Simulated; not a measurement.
W$_{2}$C:
Space group P-3m1 (No. 164); a = 3.0345 Å, b = 3.0345 Å, c = 4.6435 Å, α = 90.00°, β = 90.00°, γ = 120.00°

```csv
atom,site,symmetry,x,y,z
C,1a,-3m.,0.0000,0.0000,0.0000
W,2d,3m.,0.3333,0.6667,0.2538
```

Relaxed at zero pressure with DFT-PBEsol with PAW potentials.

### Question
The volume is raised by 9 % and shape and atoms relax at that volume. What pressure results, and how do the axes share the change?

### Answer
-23.6 GPa; a 3.2 %, b 3.2 %, c 2.3 %; the energy rises by 89 meV/atom.

### Question
Give the new structure.

### Answer

Space group P-3m1 (No. 164); a = 3.132 Å, b = 3.132 Å, c = 4.750 Å, α = 90.00°, β = 90.00°, γ = 120.00°

```tsv
atom	site	symmetry	x	y	z
C	1a	-3m.	0.0000	0.0000	0.0000
W	2d	3m.	0.3333	0.6667	0.2478
```

The phase is kept; no other phase was compared at this pressure.

The PBEsol relaxation kept the symmetry of its start. No spin polarisation was allowed. Spin–orbit coupling is left out wherever it is not named.

Potentials: the later of the program's two PAW sets.
